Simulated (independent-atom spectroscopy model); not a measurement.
X-ray reflectivity of CeO₂ / ZnO / Cu / LiNbO₃ / SiO₂

Model calculation of the specular X-ray reflectivity by Parratt recursion with Névot-Croce roughness and Henke factors; no beam divergence or background; θ is the grazing angle of incidence, not 2θ. Photon energy 8047.8 eV; layers from the top.

```
 layer  density (g/cm³)  thickness (nm)  roughness of its top (nm)
  CeO₂             6.91            1.93                       0.64
   ZnO             5.54            2.51                       0.64
    Cu              8.1            25.1                       0.26
LiNbO₃             4.53            23.6                       0.83
  SiO₂              2.2       substrate                       0.76
```

| θ (°) | log₁₀ R |
| --- | --- |
| 0.07 | -0.02 |
| 0.09 | -0.02 |
| 0.11 | -0.03 |
| 0.13 | -0.03 |
| 0.15 | -0.04 |
| 0.17 | -0.04 |
| 0.19 | -0.05 |
| 0.21 | -0.06 |
| 0.23 | -0.06 |
| 0.25 | -0.07 |
| 0.27 | -0.08 |
| 0.29 | -0.09 |
| 0.31 | -0.10 |
| 0.33 | -0.12 |
| 0.35 | -0.14 |
| 0.37 | -0.20 |
| 0.39 | -0.46 |
| 0.41 | -1.56 |
| 0.43 | -1.24 |
| 0.45 | -1.14 |
| 0.47 | -1.72 |
| 0.49 | -2.43 |
| 0.51 | -1.77 |
| 0.53 | -2.01 |
| 0.55 | -2.58 |
| 0.57 | -3.02 |
| 0.59 | -3.53 |
| 0.61 | -2.24 |
| 0.63 | -2.00 |
| 0.65 | -2.26 |
| 0.67 | -3.27 |
| 0.69 | -2.94 |
| 0.71 | -2.59 |
| 0.73 | -2.58 |
| 0.75 | -2.38 |
| 0.77 | -2.27 |
| 0.79 | -2.48 |
| 0.81 | -3.14 |
| 0.83 | -2.93 |
| 0.85 | -2.54 |
| 0.87 | -2.53 |
| 0.89 | -2.64 |
| 0.91 | -2.63 |
| 0.93 | -2.66 |
| 0.95 | -2.94 |
| 0.97 | -3.27 |
| 0.99 | -2.92 |
| 1.01 | -2.72 |
| 1.03 | -2.79 |
| 1.05 | -2.99 |
| 1.07 | -3.08 |
| 1.09 | -3.12 |
| 1.11 | -3.34 |
| 1.13 | -3.52 |
| 1.15 | -3.26 |
| 1.17 | -3.11 |
| 1.19 | -3.22 |
| 1.21 | -3.53 |
| 1.23 | -3.72 |
| 1.25 | -3.72 |

The reflectivity stays below one half from 0.39° on. Away from its ends the grid shows 7 minima deeper than 0.02 in log₁₀ R, and log₁₀ R is -3.7 at 1.25°.
